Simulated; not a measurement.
Unnamed-code input:

Unnamed-code input:
```yaml
crystal:
  lattice:
    - [5.725569324, 0.0, 0.0]
    - [-2.862784662, 4.9584884857, 0.0]
    - [0.0, 0.0, 4.4724408354]
  atoms:
    - { symbol: Pd, position: [0.0, 0.5, 0.0] }
    - { symbol: Pd, position: [0.5, 0.0, 0.0] }
    - { symbol: Pd, position: [0.5, 0.5, 0.0] }
    - { symbol: Sn, position: [0.6666666667, 0.3333333333, 0.5] }
    - { symbol: Sn, position: [0.3333333333, 0.6666666667, 0.5] }
    - { symbol: Sn, position: [0.0, 0.0, 0.0] }
kpoints:
  mp_grid: { grid: [8, 8, 9] }
basis: { xc_grid: 2 }
hamiltonian:
  xc: pbe
  pseudopotentials: { paw: { folder: ./paw }, kind: paw }
scf:
  occupations: { method: gaussian, width: 0.1 }
relax:
  f_tol: 0.01
  max_steps: 60
  cell: { stress_tol: 0.008 }
output: { eigenvalues: true }
```

Output (shortened):

```
Relaxation: its limit of steps is 60 (relax.max_steps)
Pseudopotentials: kind: paw
Pseudopotential: Pd, paw, valence charge 18
Pseudopotential: Sn, paw, valence charge 14
Functional definition: PBE
Crystal: 6 atoms, lattice volume = 126.973 Å³
Basis set: ecut = 420 eV, 2499 PW (Γ), exchange–correlation on 80×80×60 points (8 copies of the dense FFT grid, shifted against one another)
Bands: 58, of which v1, the nominal top of the filled ones, is band 48 counted from 1 (47 counted from 0)
Symmetry: 24 space group operations
Space group: P6/mmm (ITA 191), of the structure as read, at distance tolerance 5.0e-5 Å
k-points: 50 of 576
Initial density: superposition of atomic densities (chi_scale 0.1, normalization cell, long waves kept (reshape's long-wave potential 0.00 eV rms))
Initial wavefunctions: pseudopotential atomic-orbital guess
Eigensolver: davidson
Functional: x = pbe(κ = 0.804, μ = 0.2195149727645171), c = pbe(β = 0.06672455060314922)
all-band conjugate gradients solve this SCF's bands
SCF 1 converged in 9 iterations: F = -38994.054145 eV  dr2 = 8.33e-8
relax step   1: F+E_penalty+E_count = -38994.05414467 eV  Δ(F+E_penalty+E_count) = +0.000e0 eV  max|allowed force component| = 7.401e-17 eV/Å  Δτ_max = 0.0000 Å  P = -0.076 GPa  Ω = 126.973 Å³  (9 SCF iters, dr2 threshold 1.00e-7 eV, accepted)
density extrapolation: transplant  |δρ|_rms = 4.579e-2 e/Å³  SAD shift = 3.258e-3 e/Å³
Crystal: 6 atoms, lattice volume = 126.737 Å³
Initial density: handed on by an earlier stage of this run
Initial wavefunctions: those handed on with the density
SCF 2 converged in 5 iterations: F = -38994.054243 eV  dr2 = 2.32e-8
relax step   2: F+E_penalty+E_count = -38994.05424343 eV  Δ(F+E_penalty+E_count) = -9.876e-5 eV  max|allowed force component| = 3.547e-17 eV/Å  Δτ_max = 0.0000 Å  P = +0.101 GPa  Ω = 126.737 Å³  energy of the carried Pulay correction = +3.784e-5 eV  (5 SCF …
density extrapolation: transplant  |δρ|_rms = 4.587e-2 e/Å³  SAD shift = 1.269e-3 e/Å³
Crystal: 6 atoms, lattice volume = 126.859 Å³
SCF 3 converged in 5 iterations: F = -38994.054263 eV  dr2 = 1.12e-8
relax step   3: F+E_penalty+E_count = -38994.05426299 eV  Δ(F+E_penalty+E_count) = -1.955e-5 eV  max|allowed force component| = 1.110e-16 eV/Å  Δτ_max = 0.0000 Å  P = +0.007 GPa  Ω = 126.859 Å³  energy of the carried Pulay correction = +1.686e-5 eV  (5 SCF …
density extrapolation: transplant  |δρ|_rms = 4.583e-2 e/Å³  SAD shift = 1.275e-4 e/Å³
Crystal: 6 atoms, lattice volume = 126.867 Å³
SCF 4 converged in 5 iterations: F = -38994.054262 eV  dr2 = 4.47e-11
relax step   4: F+E_penalty+E_count = -38994.05426191 eV  Δ(F+E_penalty+E_count) = +1.075e-6 eV  max|allowed force component| = 1.295e-16 eV/Å  Δτ_max = 0.0000 Å  P = +0.001 GPa  Ω = 126.867 Å³  energy of the carried Pulay correction = +1.528e-5 eV  (5 SCF …
Crystal: 6 atoms, lattice volume = 126.867 Å³
Initial wavefunctions: pseudopotential atomic-orbital guess (no wavefunctions were taken with the density)
SCF 5 converged in 6 iterations: F = -38994.054239 eV  dr2 = 2.09e-13
relax step   5: F+E_penalty+E_count = -38994.05423901 eV  Δ(F+E_penalty+E_count) = +2.290e-5 eV  max|allowed force component| = 1.665e-16 eV/Å  Δτ_max = 0.0000 Å  P = +0.001 GPa  Ω = 126.867 Å³  stress off target by 2.50e-3 GPa  SCF on the basis re-selected …
SCF converged after 6 iterations
Stability not checked: this state was not tested for a lower state beside it, because too few of the mixer's solves of this state at the end of the SCF gave a …
Free energy (F): -38994.054239 eV
Harris-Foulkes:  -38994.054239 eV  (|F-HF|=0.00e0)
Internal energy: -38994.034271 eV  (E = F + TS)
E sigma→0 (E₀):  -38994.044255 eV
Entropy (-TS):   -0.019968 eV (-3.328 meV/atom)
Fermi energy:    14.067799 eV
--- Per-component energies (eV) ---
  E_band       = -877.260461
  E_kinetic    = 1852.104027
  E_local      = -11016.102326  (includes V_loc(G=0)·N_el)
  E_nonlocal   = 1547.276813
  E_hartree    = 4881.031992
  E_xc         = -793.072296
  E_vxc        = -766.485903  (∫ρ·V_xc dr)
  E_paw        = -24544.672118  (= ΣΔE_a)
  E_vpaw       = -2256.118626  (= ΣTr[D̂ρ^β])
  E_aug_tail   = 0.001600  (compensation charges beyond the density's cutoff)
  E_ewald      = -10920.601964
  E_smearing   = -0.019968  (= −TS)
  E_closure    = 0.000000  (closes the sum)
  Σ components = -38994.054239   (vs F -38994.054239, Δ=0.00e0)
--- Forces (eV/Å), atoms counted from 1 ---
  atom   1  Pd     0.00000000     0.00000000     0.00000000
  atom   2  Pd     0.00000000     0.00000000     0.00000000
  atom   3  Pd     0.00000000     0.00000000     0.00000000
  atom   4  Sn     0.00000000     0.00000000     0.00000000
  atom   5  Sn     0.00000000     0.00000000     0.00000000
  atom   6  Sn     0.00000000     0.00000000     0.00000000
  max |Σ_I F_I| component: 1.85e-17 eV/Å
--- Stress (GPa, compression-positive) ---
       -0.000011       0.000000       0.000000
        0.000000      -0.000011       0.000000
        0.000000       0.000000       0.002502
  P = ⅓ Tr σ = 0.0008 GPa (0.008 kbar)
  The stress holds the Pulay correction. Without it, at fixed plane waves, as pw.x and ABINIT print it: P = -0.0275 GPa
  The stress includes an estimate of the error left by incomplete SCF convergence (largest component  0.0000 GPa; it does not cover the PAW one-centre terms).
--- Band table (eV; the first three rows and the last of 50) ---
  k-point 0: bands = ["-70.6547", "-70.6384", "-70.6384", "-36.4970", "-36.4597", "-36.4391", "-36.4391", "-36.4077", "-36.4077", "-36.3075", "-36.2966", "-36.2966", "-7.7269", "-7.6685", "-7.6685", "-7.6285", "-7.6285", "-7.5899", "-7.5899", "-7.5750", …
  k-point 1: bands = ["-70.6547", "-70.6384", "-70.6384", "-36.4969", "-36.4598", "-36.4391", "-36.4391", "-36.4077", "-36.4077", "-36.3075", "-36.2966", "-36.2966", "-7.7260", "-7.6689", "-7.6689", "-7.6280", "-7.6280", "-7.5923", "-7.5923", "-7.5729", …
  k-point 2: bands = ["-70.6547", "-70.6384", "-70.6384", "-36.4967", "-36.4602", "-36.4391", "-36.4391", "-36.4077", "-36.4077", "-36.3075", "-36.2966", "-36.2966", "-7.7239", "-7.6698", "-7.6698", "-7.6267", "-7.6267", "-7.5980", "-7.5980", "-7.5676", …
  k-point 49: bands = ["-70.6477", "-70.6454", "-70.6384", "-36.4515", "-36.4485", "-36.4391", "-36.4321", "-36.4083", "-36.3762", "-36.3408", "-36.3387", "-36.3186", "-7.7154", "-7.6712", "-7.6674", "-7.6633", "-7.6213", "-7.6056", "-7.5892", "-7.5851", …
  band table: 58 of 58 bands, residual norms ≤ 1.0e-3 eV
--- Relaxed structure (4 steps of the walk, 4 accepted, 1 SCFs on fresh bases) ---
  F+E_penalty+E_count = -38994.05423901 eV   max|allowed force component| = 1.665e-16 eV/Å   (the final SCF, on the basis selected at the relaxed cell)
to start a new deck from the relaxed geometry:
  cell:  # Å, volume = 126.8671 Å³
    - [5.720516703975663, 0.0, 0.0]
    - [-2.8602583519878313, 4.9541127884161495, 0.0]
    - [0.0, 0.0, 4.476595705321629]
  atoms:
    - { symbol: Pd, position: [-1.8529530765132937e-43, 0.5, 0.0] }
    - { symbol: Pd, position: [0.5, 0.0, 0.0] }
    - { symbol: Pd, position: [0.5, 0.5, 0.0] }
    - { symbol: Sn, position: [0.6666666666666667, 0.33333333333333337, 0.5] }
    - { symbol: Sn, position: [0.3333333333333333, 0.6666666666666667, 0.5] }
    - { symbol: Sn, position: [0.0, 0.0, 0.0] }
```

Cost: around 70 core-seconds (rough) on shared cores.

The start of the workflow was typed in or built on a structure type; neither database checked (COD, Materials Project) lists it. COD files the formula under space group No. 62, 194. Its standing as an ambient phase is unchecked. The cell was relaxed with PBE under the symmetry of its start; its stability against distortions is not shown here. The run is not spin-polarised. Scalar-relativistic: spin–orbit coupling is off unless named, which matters more the heavier the elements.

Potentials: the earlier of the program's two PAW sets.

The unnamed code is a plane-wave DFT program.
